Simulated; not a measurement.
With the unnamed program at the r²SCAN level (PAW), TiO₂ in the monoclinic phase (P2_1/c; Ti on 4e, O on 4e, O on 4e) relaxes to a = 4.804 Å, b = 4.867 Å, c = 5.041 Å, β = 99.9°. Its formation energy from the elements is -314 kJ/mol-atom, with no fitted shifts.

It is gapped at this level: 2.70 eV (indirect). HSE06 on the same cell gives 3.84 eV. Electrons at the band edge weigh 1.6, 1.6, 13 mₑ (principal values).

The elastic constants imply a Debye temperature near 723 K. Born charges are Ti +5.46, O -2.83 to -2.63 e. Without the LO–TO term the highest mode at Γ lies at 795 cm⁻¹. Bader charges are Ti +2.34, O -1.21 to -1.13 e.

The workflow started from a Materials Project entry (that database holds measured and hypothetical structures alike); the Crystallography Open Database files this formula in space group No. 14, but the cells were not matched. It is not the phase usual at ambient conditions (space group No. 61, 136, 141). Symmetry was held in the r²SCAN relaxation; whether a distortion lowers the energy is not shown. The run is not spin-polarised. The references are the lowest solids computed at this level, not always the standard phases (solids in place of the gases).

Potentials: the earlier of the program's two PAW sets. The files were generated under PBE; for other functionals the program regenerates the frozen cores, and for LDA and PBEsol the local potential too.
